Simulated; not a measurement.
**Sr$_{3}$Mg: distorted cells**

All numbers below come from DFT PBEsol, scalar-relativistic, plane waves, PAW.

Cutoff 420 eV; k points 8×8×8 on the computed 4-atom cell (Γ-centred); Gaussian smearing, width 0.10 eV; no spin polarisation.

Reference cell:

```
Sr Mg
1.0
     5.65022    0.00000    0.00000
     0.00000    5.65022    0.00000
     0.00000    0.00000    5.65022
Sr Mg
3 1
Direct
  0.50000 0.50000 0.00000
  0.50000 0.00000 0.50000
  0.00000 0.50000 0.50000
  0.00000 0.00000 0.00000
```

Each variant moves atoms of this cell by the vectors given, if any (Å), and then applies a symmetric strain (tensor components, Cartesian axes). The reference cell isn't relaxed at this level. Energies are per atom at zero smearing, counted from the lowest variant. Pressure is positive in compression.

1. strain (xx yy zz yz xz xy, %) 1.95 1.95 1.95 0.00 0.00 0.00
2. strain (xx yy zz yz xz xy, %) -3.33 -2.95 -3.72 1.00 0.00 0.00
3. strain (xx yy zz yz xz xy, %) -3.82 -3.82 -3.82 0.00 0.00 0.00
4. strain (xx yy zz yz xz xy, %) -0.89 -0.89 -0.89 0.00 0.00 0.00
5. strain (xx yy zz yz xz xy, %) -0.04 -0.04 -0.04 0.00 0.00 0.00

| variant | ΔE (meV/atom) | P (GPa) | largest force (eV/Å) | gap on mesh (eV) | space group |
| --- | --- | --- | --- | --- | --- |
| 1 | 19.5 | -1.29 | 0.00 | 0 | Pm-3m |
| 2 | 7.0 | 0.97 | 0.00 | 0 | P2/m |
| 3 | 10.5 | 1.25 | 0.00 | 0 | Pm-3m |
| 4 | 0.0 | -0.25 | 0.00 | 0 | Pm-3m |
| 5 | ? | ? | ? | ? | ? |

Problem. Give the withheld rows.

Solution.
| variant | ΔE (meV/atom) | P (GPa) | largest force (eV/Å) | gap on mesh (eV) | space group |
| --- | --- | --- | --- | --- | --- |
| 5 | 3.1 | -0.60 | 0.00 | 0 | Pm-3m |

Time and hardware: 5 timed runs behind this (PBEsol single point; inputs of 4 atoms) took 7.2 to 32 s of wall time each (median 7.9 s), on one thread (processor not recorded). The program was a development build.
